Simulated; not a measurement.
# Relaxation of Cu₄SO

Computed with DFT PBE+U, scalar-relativistic, plane waves, PAW. (420 eV cutoff, 6×6×6 k-mesh, Gaussian smearing of 0.02 eV, no spin polarisation, U_eff Cu 4.0 eV on d shells)

What was changed: 2 of 4 O sites taken by S, cell and atoms relaxed.

Command:

```bash
dft run input.yaml --threads 2 --pin off --max-ram 5120MiB --backend cpu --events-out ev --progress --plain --runs-dir out
```

Input:

```yaml
crystal:
  lattice:
    - [-4.662050486, 4.662050486, 0.0]
    - [0.0, 4.662050486, -4.662050486]
    - [-4.662050486, 0.0, -4.662050486]
  atoms:
    - { symbol: Cu, position: [0.625, 0.625, 0.125] }
    - { symbol: Cu, position: [0.125, 0.125, 0.625] }
    - { symbol: Cu, position: [0.125, 0.625, 0.625] }
    - { symbol: Cu, position: [0.625, 0.125, 0.125] }
    - { symbol: Cu, position: [0.625, 0.125, 0.625] }
    - { symbol: Cu, position: [0.125, 0.625, 0.125] }
    - { symbol: Cu, position: [0.625, 0.625, 0.625] }
    - { symbol: Cu, position: [0.125, 0.125, 0.125] }
    - { symbol: S, position: [0.0, 0.0, 0.0] }
    - { symbol: O, position: [0.5, 0.5, 0.5] }
    - { symbol: O, position: [0.75, 0.75, 0.75] }
    - { symbol: S, position: [0.25, 0.25, 0.25] }
basis:
  ecutwfc: 420
kpoints:
  mp_grid: { grid: [6, 6, 6] }
hamiltonian:
  xc: pbe
  hubbard: { sites: [{ species: Cu, l: d, u_eff: 4.0 }] }
scf:
  occupations: { method: gaussian, width: 0.02 }
output:
  forces: true
  stress: true
  eigenvalues: true
relax:
  adjacent_minimum: "off"
  f_tol: 0.015
  max_steps: 60
  cell: { stress_tol: 0.15 }
```

F is the free energy. Steps run on the plane waves of an earlier cell, but the last one, and at times one on the way, on a freshly chosen basis, so a repeated geometry can differ a little in energy.

Steps:

```
step F − F(1) (eV) largest force component (eV/Å) V (Å³/atom) P (GPa)
   1         0.0000                           0.000       16.888     3.19
   2        -0.0646                           0.000       17.345     1.04
   3        -0.0706                           0.000       17.573     0.07
   4        -0.0818                           0.000       17.573     0.12
```

Relaxed structure:

```xyz
12
Lattice="-4.7243 4.7243 0.0000 0.0000 4.7243 -4.7243 -4.7243 0.0000 -4.7243" Properties=species:S:1:pos:R:3 pbc="T T T"
Cu   -3.5432    5.9053   -3.5432
Cu   -3.5432    1.1811   -3.5432
Cu   -3.5432    3.5432   -5.9053
Cu   -3.5432    3.5432   -1.1811
Cu   -5.9053    3.5432   -3.5432
Cu   -1.1811    3.5432   -3.5432
Cu   -5.9053    5.9053   -5.9053
Cu   -1.1811    1.1811   -1.1811
S     0.0000    0.0000    0.0000
O    -4.7243    4.7243   -4.7243
O    -7.0864    7.0864   -7.0864
S    -2.3621    2.3621   -2.3621
```

Symmetry: Fd-3m, No. 227, cubic system. Conventional cell: a = 9.449 Å, b = 9.449 Å, c = 9.449 Å, α = 90.00°, β = 90.00°, γ = 90.00°. Cu (site symmetry -3m) has 2 O at 2.05 Å as nearest neighbours. Cu (site symmetry -3m) is surrounded by 2 S at 2.05 Å. S (site symmetry -43m) has 4 Cu at 2.05 Å as nearest neighbours. Around O (site symmetry -43m) lie 4 Cu at 2.05 Å.

The run converged. The run took 24 s on 2 threads of AMD EPYC 9R45 96-Core Processor (Zen 5), on a shared host, peak memory 0.92 GiB.